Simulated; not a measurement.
Starting cell, hypothetical ZrPbO3 (space group R3c):

```
CELL_PARAMETERS angstrom
      2.92144     1.68669     4.80943
     -2.92144     1.68669     4.80943
      0.00000    -3.37338     4.80943
ATOMIC_POSITIONS crystal
  Pb 0.71491 0.71491 0.71491
  Pb 0.21491 0.21491 0.21491
  Zr 0.98503 0.98503 0.98503
  Zr 0.48503 0.48503 0.48503
  O  0.79266 0.26501 0.69211
  O  0.26501 0.69211 0.79266
  O  0.69211 0.79266 0.26501
  O  0.29266 0.19211 0.76501
  O  0.19211 0.76501 0.29266
  O  0.76501 0.29266 0.19211
```

A phonon eigenvector at Γ is frozen into this cell: atom i moves by Q times the vector below, so Q is the largest atomic displacement, in Å. The cell is held.

```tsv
atom	x	y	z
Pb1	0.000	0.000	0.014
Pb2	0.000	0.000	0.014
Zr3	0.000	0.000	0.417
Zr4	0.000	0.000	0.417
O5	0.044	-0.519	-0.853
O6	-0.472	0.221	-0.853
O7	0.428	0.298	-0.853
O8	-0.428	0.298	-0.853
O9	0.472	0.221	-0.853
O10	-0.044	-0.519	-0.853
```

All values below come from PBEsol (plane waves to 420 eV, PAW, scalar-relativistic). k mesh 7×7×7 (Γ-centred), Fermi-Dirac smearing 0.05 eV. Energies are smeared free energies. Spin-orbit coupling is left out, though Pb is heavy. ZrPbO3 is run without spin polarisation. ZrPbO3 was placed on the given prototype; in this space group it isn't among the measured cells at hand, so it is a hypothetical phase, unless it forms under other conditions; the measured ambient cells at hand have space group No. 55. ZrPbO3 was relaxed with its symmetry unable to fall. ΔE is measured from the undisplaced structure.

```
Q (Å)   ΔE (eV/cell)
------  ------------
-0.280         1.284
-0.187         0.542
-0.093         0.126
0.000          0.000
0.093          0.103
0.187          0.365
0.280          0.743
```

**Question.** Which DFPT wavenumber at Γ belongs to this mode?
(A) 771 cm⁻¹
(B) 237 cm⁻¹
(C) 57 cm⁻¹
(D) 320 cm⁻¹

**Answer.** B, 237 cm⁻¹. The curvature of the scan gives 237 cm⁻¹

(A displaced cell: forces are minus the slopes of the energy, force constants its curvatures, and phonons follow from these.)
